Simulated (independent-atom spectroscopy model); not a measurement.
Ion backscattering of La₂InGe₂

Material: La₂InGe₂, density 6.737 g/cm³ (from a DFT-relaxed cell). Simulated ion backscattering from a thin film (Rutherford cross sections with L'Ecuyer screening, mean atomic weights, no energy loss or resonances); ideal resolution, and atoms about as light as the ion give no peak.

Conditions: 0.2 MeV ¹H ions, scattering angle 120°.

```
energy (keV)  assignment  relative intensity  kinematic factor  cross section (b/sr)
       191.8          Ge                32.5            0.9592                  57.5
       194.8          In                37.3            0.9740                   132
       195.7          La               100.0            0.9785                   177
```

Q: How do the shares of the listed intensity compare with the atomic fractions?

A: La: 58.9 % of the intensity, 40.0 % of the atoms; In: 22.0 % of the intensity, 20.0 % of the atoms; Ge: 19.1 % of the intensity, 40.0 % of the atoms. The Rutherford cross section grows roughly as Z².
